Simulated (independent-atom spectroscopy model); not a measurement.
**Data sheet for Sr₂CuO₃ from an independent-atom model**

Density 5.506 g/cm³ (from a cell in the Crystallography Open Database); formula mass 287 g/mol; mass fractions Sr 61.1 %, Cu 22.2 %, O 16.7 %.

**X-ray optical constants.** Computed refractive index n = 1 − δ + iβ (Henke tables, independent atoms, no near-edge structure). The attenuation length counts photoabsorption alone, and no critical angle is given where β exceeds 0.3 δ.

```tsv
hν (eV)	δ	β	attenuation length (μm)	critical angle (°)
354	4.827e-03	3.021e-03	0.0923	–
392.4	4.191e-03	2.371e-03	0.106	–
412	3.914e-03	2.073e-03	0.116	–
676.8	1.725e-03	6.327e-04	0.230	–
1220	5.884e-04	1.523e-04	0.531	1.97
1740	2.834e-04	4.464e-05	1.27	1.36
4510.8	5.063e-05	4.688e-06	4.67	0.577
4540	4.998e-05	4.577e-06	4.75	0.573
6403.8	2.489e-05	1.275e-06	12.1	0.404
17479.3	3.294e-06	2.070e-07	27.3	0.147
```

The total electron density is 1.49 per Å³.

**Core-loss edges.** Simulated for a thin specimen: atoms × partial cross section (first Born approximation, Dirac-Hartree-Slater continuum), single scattering, no white lines or giant resonances. Listed are K, p, d and f edges from 35 to 3200 eV; where a pair is split by more than 0.35 of the window only the lower edge is given, and overlap of windows is ignored.

Conditions: 100 keV beam, collection semi-angle 20 mrad, window 100 eV.

```
edge (eV)  assignment  relative intensity  cross section (b)
       75     Cu M2,3                24.0              40000
      134     Sr M4,5               100.0              83100
      270     Sr M2,3                 9.6               7980
      532         O K                 3.8               2110
      933     Cu L2,3                 1.2               1940
     1940       Sr L3                0.20                164
```

**Photoelectron survey.** Simulated without chemical shifts from Dirac-Slater cross sections, dipole angular factors and TPP-2M paths; analyser transmission is flat. The TPP-2M gap parameter is set to 0, which shortens the paths if the solid is an insulator. At this photon energy non-dipole terms are ignored and TPP-2M is extrapolated. Listed are full shells bound by more than 14 eV, with kinetic energy above 150 eV and area above 1 % of the strongest (a doublet is listed only if both partners pass the cuts on binding and kinetic energy, and then whole if its stronger partner passes 1 %); Auger lines and the 2s levels of N, O and F are left out, and shallow levels are bands in real solids.

Conditions: photon energy 5414.7 eV, 60° between source and analyser.

```csv
binding energy (eV),assignment,relative intensity
20.1,Sr 4p3/2,2.3
21.6,Sr 4p1/2,1.2
38.9,Sr 4s,2.6
75.1,Cu 3p3/2,2.4
77.3,Cu 3p1/2,1.3
122.5,Cu 3s,3.7
134.2,Sr 3d5/2,3.1
136.0,Sr 3d3/2,2.2
270.0,Sr 3p3/2,18.6
280.3,Sr 3p1/2,10.2
358.7,Sr 3s,16.9
532.0,O 1s,10.7
932.7,Cu 2p3/2,17.2
952.3,Cu 2p1/2,9.2
1096.7,Cu 2s,21.3
1940.0,Sr 2p3/2,100.0
2007.0,Sr 2p1/2,54.0
2216.0,Sr 2s,66.3
```

**Photon attenuation.** Mixture-rule values, computed from tabulated elemental coefficients (Elam et al. 2002): photoabsorption, coherent and incoherent scattering.

| hν (keV) | μ/ρ (cm²/g) | half-value layer (mm) | photo (%) | coherent (%) | incoherent (%) |
| --- | --- | --- | --- | --- | --- |
| 2.09 | 2518 | 0.000500 | 99.8 | 0.2 | 0.0 |
| 8.048 | 82.50 | 0.0153 | 97.5 | 2.4 | 0.1 |
| 10 | 87.19 | 0.0144 | 98.1 | 1.8 | 0.1 |
| 10.7 | 73.14 | 0.0172 | 97.9 | 2.0 | 0.1 |
| 15 | 29.42 | 0.0428 | 96.3 | 3.3 | 0.3 |
| 20 | 46.66 | 0.0270 | 98.3 | 1.4 | 0.2 |
| 30 | 15.66 | 0.0804 | 96.8 | 2.4 | 0.8 |
| 300 | 0.1189 | 10.6 | 15.2 | 5.5 | 79.3 |
| 318 | 0.1136 | 11.1 | 13.5 | 5.1 | 81.3 |
| 356 | 0.1046 | 12.0 | 10.7 | 4.5 | 84.8 |
